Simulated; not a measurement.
## Is this MgSe₃ stable against decomposition?

Level of theory: DFT PBE, scalar-relativistic, plane waves, PAW. All cells share a 420 eV cutoff and Γ-centred k meshes spaced at most about 0.3 Å⁻¹ (about 0.25 or finer for metals, 2π included). No spin polarisation.

Energies over the elements count from the elements' standard structures at the same level, with no fitted energy shifts.

Temperature and zero-point effects are left out. Weakly bound directions are ill-defined at this level, which has no dispersion term (MgSe3 P6/mmm). The reference form of Se is held partly by dispersion forces, which this level lacks.

The competitors are the elements and 2 reference phases of this chemical system (from databases or known types: MgSe, MgSe2), relaxed at the same level; other known phases may be missing.

The candidate was reached from: random cell.

```
Mg Se
1.0
     5.57817    0.00000    0.00000
    -2.78908    4.83083    0.00000
     0.00000    0.00000    7.27555
Mg Se
1 3
Direct
  0.00000 0.00000 0.50000
  0.50000 0.00000 0.50000
  0.00000 0.50000 0.50000
  0.50000 0.50000 0.50000
```

**Question.** Into what would it decompose?

**Answer.** Its formation energy is 0.043 eV/atom. The lowest competing mixture at this composition is this:

```
phase       space group             source  share of atoms  ΔE_f (eV/atom)
   Se                 -            element          0.5000           0.000
 MgSe  P6_3mc (No. 186)  Materials Project          0.5000          -1.261
```

The mixture lies at -0.630 eV/atom, and the candidate lies 0.67 eV/atom above it. The candidate matches no cell in the subsets of the Crystallography Open Database and the Materials Project at hand. A phase this far over the hull is unlikely to be made.
